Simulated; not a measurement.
Ti₂N:
```xyz
6
Lattice="4.8614 0.0000 0.0000 0.0000 4.8614 0.0000 0.0000 0.0000 2.9795" Properties=species:S:1:pos:R:3 pbc="T T T"
Ti     3.8752     0.9862     1.4898
Ti     0.9862     3.8752     1.4898
Ti     1.4445     1.4445     0.0000
Ti     3.4169     3.4169     0.0000
N      2.4307     2.4307     1.4898
N      0.0000     0.0000     0.0000
```

Relaxed with LDA (plane waves, PAW). Indices refer to the conventional cell of P4_2/mnm, a = 4.861 Å, b = 4.861 Å, c = 2.980 Å, α = 90.00°, β = 90.00°, γ = 90.00°.

Problem. Simulate the powder diffraction pattern (Cu Kα, λ = 1.54184 Å; lines above 1 %) up to 2θ = 90°.

Solution. Simulated powder pattern, Cu Kα, λ = 1.54184 Å (kinematic, ideal powder, no thermal factors, no anomalous dispersion; the 30 strongest lines at most, above 1 %, up to 2θ = 90°):

| 2θ (°) | d (Å) | I/Imax (%) | hkl |
|---|---|---|---|
| 25.92 | 3.438 | 12 | (110) |
| 35.33 | 2.540 | 3.9 | (101) |
| 36.98 | 2.431 | 36 | (200) |
| 40.05 | 2.251 | 100 | (111) |
| 41.54 | 2.174 | 30 | (210) |
| 52.07 | 1.756 | 14 | (211) |
| 53.30 | 1.719 | 16 | (220) |
| 62.33 | 1.490 | 8.8 | (002) |
| 62.37 | 1.489 | 2.7 | (221) |
| 65.58 | 1.424 | 19 | (301) |
| 68.71 | 1.366 | 15 | (311) |
| 69.75 | 1.348 | 2.4 | (320) |
| 74.74 | 1.270 | 8.0 | (202) |
| 77.70 | 1.229 | 7.8 | (212) |
| 77.74 | 1.228 | 7.8 | (321) |
| 78.74 | 1.215 | 1.6 | (400) |
| 81.66 | 1.179 | 9.4 | (410) |
| 84.57 | 1.146 | 2.8 | (330) |
| 86.44 | 1.126 | 6.6 | (222) |

The workflow started from a Materials Project entry (that database holds measured and hypothetical structures alike); the Crystallography Open Database files this formula in space group No. 136, but the cells were not matched. Its standing as an ambient phase is unchecked. Symmetry was held in the LDA relaxation; of distortions, only those at the zone centre were tested. The run is not spin-polarised.

Potentials: the later of the program's two PAW sets.
